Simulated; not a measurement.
CuI (space group P4/nmm)

```
CuI
1.0
    4.05520     0.00000     0.00000
    0.00000     4.05520     0.00000
    0.00000     0.00000     6.35021
Cu I
2 2
Cartesian
  2.02760   2.02760   0.00000
  0.00000   0.00000   0.00000
  2.02760   0.00000   1.69263
  0.00000   2.02760   4.65757
```

Two coordinates are scanned: the volume, and the ratio of the stretch along z (the conventional c axis) to the stretch across it. Atoms keep their fractional coordinates.

Level of theory: r2SCAN+rVV10 (plane waves to 500 eV, PAW, scalar-relativistic). k mesh 8×8×5 (Γ-centred), Fermi-Dirac smearing 0.05 eV. Compression counts positive. As the atoms are clamped, bonds stretch with the cell, which overstates energies and stresses. CuI is run without spin polarisation. CuI was relaxed with its symmetry unable to fall. Spin-orbit coupling is left out, though I is heavy. This structure of CuI comes from the Materials Project and wasn't matched to a measured cell, so whether it has been observed is unchecked; the measured ambient cells at hand have space group No. 156 or 216.

At one point of the scan the stress tensor (GPa) is:

```
   0.32     0.00     0.00
   0.00     0.32     0.00
   0.00     0.00     1.97
```

Which point is it?
A) V/V₀ = 0.987, (c/a)/(c/a)₀ = 1.040
B) V/V₀ = 0.960, (c/a)/(c/a)₀ = 0.920
C) V/V₀ = 0.987, (c/a)/(c/a)₀ = 0.920
D) V/V₀ = 1.013, (c/a)/(c/a)₀ = 0.880

C, V/V₀ = 0.987, (c/a)/(c/a)₀ = 0.920

(A scan under strain: stresses follow from slopes of the energy per volume, elastic moduli from its curvatures.)
